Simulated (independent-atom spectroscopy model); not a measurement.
Calculated: specular X-ray reflectivity by Parratt recursion with Névot-Croce roughness and Henke factors; no beam divergence or background; θ is the grazing angle of incidence, not 2θ. Photon energy 8047.8 eV (λ = 1.5406 Å).

Question: A film of BN lies on Si (density 2.33 g/cm³, roughness 0.35 nm). What thickness, density and surface roughness give this curve?

```
θ (°)  log₁₀ R
  0.1     0.00
 0.15     0.00
  0.2    -0.02
 0.25    -1.54
  0.3    -1.44
 0.35    -1.93
  0.4    -2.69
 0.45    -2.68
  0.5    -2.59
 0.55    -2.82
  0.6    -3.35
 0.65    -3.62
  0.7    -3.39
 0.75    -3.40
  0.8    -3.72
 0.85    -4.25
  0.9    -4.16
 0.95    -3.96
    1    -4.05
 1.05    -4.46
  1.1    -4.91
 1.15    -4.60
  1.2    -4.46
 1.25    -4.64
  1.3    -5.17
 1.35    -5.40
  1.4    -5.00
 1.45    -4.94
  1.5    -5.22
 1.55    -5.89
  1.6    -5.77
 1.65    -5.40
  1.7    -5.42
 1.75    -5.81
  1.8    -6.65
 1.85    -6.09
  1.9    -5.79
 1.95    -5.90
    2    -6.45
 2.05    -7.32
  2.1    -6.40
 2.15    -6.20
  2.2    -6.40
 2.25    -7.18
  2.3    -7.54
 2.35    -6.72
  2.4    -6.61
 2.45    -6.92
  2.5    -8.08
 2.55    -7.61
  2.6    -7.05
 2.65    -7.05
  2.7    -7.46
 2.75    -8.78
  2.8    -7.76
 2.85    -7.40
  2.9    -7.49
 2.95    -7.99
    3    -8.66
 3.05    -7.98
```

Answer: The curve was made with thickness 18.5 nm, density 1.9 g/cm³ and roughness 0.57 nm. In a fit the fringe spacing fixes the thickness, the fringe contrast the density (the film is lighter than the substrate, whose critical angle can dominate), and the decay at high angle the roughness. Three successive clear minima on this grid, from 2.5° to 3°, give λ/(2Δsin θ) ≈ 18 nm without a refraction correction.
